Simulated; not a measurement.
Bi:
```
Bi
1.0
    6.64221     0.00000     0.00000
    0.00000     6.64221     0.00000
    0.00000     0.00000    34.00000
Bi
6
Direct
  0.00000   0.00000   0.50000
  0.50000   0.50000   0.50000
  0.15917   0.65917   0.55430
  0.84083   0.34083   0.55430
  0.34083   0.15917   0.44570
  0.65917   0.84083   0.44570
```
Free-standing layer in the xy plane with vacuum along z and no interaction between images.

Relaxed with PBE. Special points in fractions of this cell's reciprocal vectors: M (0.500, 0.500, 0.000); Γ (0.000, 0.000, 0.000); X (0.000, 0.500, 0.000).

Task: List the band energies nearest the Fermi level at these points for PBE with spin–orbit coupling (plane waves, PAW).

Result: In eV from the Fermi level; about four levels below and three above (degenerate sets whole), none deeper than 8.9 eV; points with the same levels are listed once.

```csv
k,below,above
M,-1.36 -1.36 -1.36 -1.36,0.19 0.19 0.19 0.19
Γ,-0.87 -0.87 -0.23 -0.23,0.60 0.60 0.64 0.64
X,-1.00 -1.00 -0.08 -0.08,0.18 0.18 0.52 0.52
```

Space group P-42_1m. The layer was typed in or built on a layer type; whether it exists free-standing was not checked. The cell was relaxed with PBE under the symmetry of its start; its stability against distortions is not shown here.

Potentials: the later of the program's two PAW sets.
